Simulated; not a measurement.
A distorted cell of ZrSiO4 (zircon type, space group I4_1/amd):

```yaml
crystal:
  lattice:
    - [-3.33873, 3.33873, 3.01174]
    - [3.33873, -3.33873, 3.01174]
    - [3.33873, 3.33873, -3.01174]
  atoms:
    - { symbol: O, position: [0.13590, 0.32466, 0.82123] }
    - { symbol: O, position: [0.61410, 0.92534, 0.67877] }
    - { symbol: O, position: [0.24658, 0.93533, 0.32123] }
    - { symbol: O, position: [0.50342, 0.31467, 0.17877] }
    - { symbol: O, position: [0.67534, 0.86410, 0.17877] }
    - { symbol: O, position: [0.06467, 0.75342, 0.67877] }
    - { symbol: O, position: [0.07466, 0.38590, 0.32123] }
    - { symbol: O, position: [0.68533, 0.49658, 0.82123] }
    - { symbol: Si, position: [0.50000, 0.50000, 0.00000] }
    - { symbol: Si, position: [0.25000, 0.75000, 0.50000] }
    - { symbol: Zr, position: [0.75000, 0.25000, 0.50000] }
    - { symbol: Zr, position: [0.00000, 0.00000, 0.00000] }
```

Computed with PBE (plane waves to 420 eV, PAW, scalar-relativistic). k mesh 6×6×6 (Γ-centred), Fermi-Dirac smearing 0.05 eV. Compression counts positive. ZrSiO4 is run without spin polarisation. ZrSiO4 was relaxed with its symmetry unable to fall.

Question: Predict the force on every atom, in eV/Å.

Answer: 
```json
[
 {"atom": "O1", "Fx": "-0.127", "Fy": "0.009", "Fz": "-0.002"},
 {"atom": "O2", "Fx": "0.127", "Fy": "-0.009", "Fz": "0.002"},
 {"atom": "O3", "Fx": "-0.127", "Fy": "0.009", "Fz": "0.002"},
 {"atom": "O4", "Fx": "0.127", "Fy": "-0.009", "Fz": "-0.002"},
 {"atom": "O5", "Fx": "-0.009", "Fy": "0.127", "Fz": "0.002"},
 {"atom": "O6", "Fx": "-0.009", "Fy": "0.127", "Fz": "-0.002"},
 {"atom": "O7", "Fx": "0.009", "Fy": "-0.127", "Fz": "-0.002"},
 {"atom": "O8", "Fx": "0.009", "Fy": "-0.127", "Fz": "0.002"},
 {"atom": "Si9", "Fx": "0.000", "Fy": "0.000", "Fz": "0.000"},
 {"atom": "Si10", "Fx": "0.000", "Fy": "0.000", "Fz": "0.000"},
 {"atom": "Zr11", "Fx": "0.000", "Fy": "0.000", "Fz": "0.000"},
 {"atom": "Zr12", "Fx": "0.000", "Fy": "0.000", "Fz": "0.000"}
]
```

(A displaced cell: forces are minus the slopes of the energy, force constants its curvatures, and phonons follow from these.)
